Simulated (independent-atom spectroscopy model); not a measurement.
# Electron backscattering and penetration of Y₃Te₃N

Material: Y₃Te₃N, density 5.516 g/cm³ (from a DFT-relaxed cell). Simulated by single-scattering Monte Carlo in a thick homogeneous target (6000 tracks per energy, so values carry statistical noise): Dirac partial-wave elastic cross sections of free atoms and continuous slowing down by the Joy-Luo formula, without straggling or secondary electrons. Tracks are followed down to 3 % of the beam energy or 100 eV, whichever is larger.

Beam tilt 70° from the normal.

```
beam (keV)  backscatter coefficient  mean exit energy / beam energy  depth holding 99 % of tracks (nm)  median deposition depth (nm)  radius holding 90 % of exits (nm)
         2                     0.59                            0.77                                 46                           9.1                                 29
         5                     0.62                            0.80                                170                            39                                100
        25                     0.65                            0.85                               2200                           560                               1200
```

Run: 0.87 s of CPU time on 1 thread of Intel(R) Xeon(R) Processor @ 2.60GHz (shared host), peak memory 0.87 GiB.
